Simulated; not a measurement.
## Competing defect configurations in corundum Al2O3, charge +1

Calculated with an electronic-structure code (density functional theory, PAW, plane waves); no spin–orbit coupling unless a column names it. Supercell Al47O71Zn, charge +1, a = 9.548 Å, b = 9.548 Å, c = 13.014 Å, α = 90.00°, β = 90.00°, γ = 120.00°, the single k point (¼, ¼, ¼) without its symmetry partners. All starts hold the same atoms, so total energies compare directly. Each was relaxed with PBEsol in a fixed cell; other functionals are single points on PBEsol atoms.

Starts (places in fractions of the cell):
- start 1: Zn started on an Al site and an O vacancy, 1.97 Å apart on the ideal sites at (0.500, 0.500, 0.352; 0.653, 0.500, 0.250)
- start 2: Zn started on an Al site and an O vacancy, 7.12 Å apart on the ideal sites at (0.500, 0.500, 0.352; 0.014, 0.680, 0.917)
- start 3: Zn started on an Al site and an O vacancy, 3.23 Å apart on the ideal sites at (0.500, 0.500, 0.352; 0.167, 0.180, 0.417)
- start 4: Zn started on an Al site and an O vacancy, 1.86 Å apart on the ideal sites at (0.500, 0.500, 0.352; 0.667, 0.680, 0.417)

Which start is likely to end lowest, and by about how much?

PBEsol: start 4, by 0.11 eV over the next; HSE06: start 4, by 0.07 eV over the next.

| start | PBEsol energy above the lowest (eV) | HSE06 energy above the lowest (eV) | moment (μB; PBEsol, HSE06) | nearest atoms at the end (Å) |
| --- | --- | --- | --- | --- |
| start 1 | 0.11 | 0.07 | 0 (no spin) | O 1.90, O 1.91, O 1.93, O 2.12 |
| start 2 | 1.03 | 0.96 | 0 (no spin) | O 1.92, O 1.93, O 1.93, O 2.20 |
| start 3 | 0.82 | 0.75 | 0 (no spin) | O 1.93, O 1.94, O 1.95, O 2.16 |
| start 4 | 0.00 | 0.00 | 0 (no spin) | O 1.91, O 1.93, O 2.05, O 2.07 |

The functionals agree on the lowest. By HSE06 the Boltzmann weight of the second against the lowest is about 0.4 at 1000 K, before site counts and vibrations. By HSE06, against the pair started farthest apart (start 2), the nearest (start 4) lies 0.96 eV lower; the far pair isn't yet free of its partner and images.

Nearest atoms count from the first placed atom, else from the first vacant site. Each end is a point of small forces, not tested as a minimum, and a lower structure may exist that no start reached.

Wall time of the runs with 119 atoms in the input: PBEsol relaxation (4 runs), 24 to 45 s each; HSE06 single point (4 runs), 74 s to 1.7 min each. They ran on one NVIDIA H100 GPU, with 2 threads of AMD EPYC 7R13. Launch command of the longest: `dft run in.yaml --threads 2 --pin off --max-ram 30400MiB --runs-dir r --events-out ev --progress --plain --backend cuda --devices 0, --max-vram 18GiB`. Each time covers all that its run computed. The hosts were shared with other jobs. The program was a development build.
